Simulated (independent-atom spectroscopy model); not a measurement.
## X-ray fluorescence of InGaCu₂Te₄

Material: InGaCu₂Te₄, density 5.836 g/cm³ (from a DFT-relaxed cell). Simulated primary fluorescence of a thick homogeneous sample (Sherman equation, xraylib cascade cross sections); no secondary enhancement or detector response. Only a fixed set of main lines is modelled (Kα, Kβ; from Sc Lℓ, Lη, Lα, Lβ1-4,6,15, Lγ1-3; from Gd Mα and Mβ, which are rough), and Siegbahn partners within 80 eV are merged at their weighted mean. Lines under 1 keV or 0.3 % are left out.

Conditions: 59.54 keV photons, incidence 60°, take-off 40° from the surface.

```csv
energy (keV),assignment,relative intensity,depth (μm)
8.041,"Cu Kα1,2",0.32,5.1
24.002,In Kα2,8.0,55
24.210,In Kα1,15.3,56
27.202,Te Kα2,52.7,71
27.263,"In Kβ1,3",5.5,71
27.472,Te Kα1,100.0,72
27.863,In Kβ2,1.0,74
30.978,"Te Kβ1,3",26.6,67
31.704,Te Kβ2,5.5,70
```

The depth is the 1/e sampling depth of each line in this geometry.

No peak is listed for Ga: its lines are not excited, lie outside the range or fall under the cut.
